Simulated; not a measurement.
Pd (fcc (Cu type), Fm-3m) at seven volumes, PBEsol (plane waves, PAW), scaled uniformly. One row is withheld.

| V (Å³/atom) | P (GPa) |
|---|---|
| 13.235 | ? |
| 13.672 | 15.02 |
| 14.108 | 6.79 |
| 14.544 | 0.00 |
| 14.981 | -5.60 |
| 15.417 | -10.20 |
| 15.853 | -13.96 |

Problem. Fit the shown pressures and predict the withheld one.

Solution. Third-order Birch–Murnaghan: P = (3/2)B₀(x^(7/2) − x^(5/2))[1 + (3/4)(B′ − 4)(x − 1)] with x = (V₀/V)^(2/3). Least squares on the six rows gives V₀ = 14.544 Å³/atom, B₀ = 205.1 GPa, B′ = 5.47. At V = 13.235, x = 1.0649 and P = 25.03 GPa. The run itself gave 24.97 GPa.

The cell was relaxed with PBEsol under the symmetry of its start. The workflow began spin-polarised and lost its moments. The cell computed holds one atom, so no antiferromagnetic order was within reach.

Potentials: the earlier of the program's two PAW sets. The files were generated under PBE; for other functionals the program regenerates the frozen cores, and for LDA and PBEsol the local potential too.
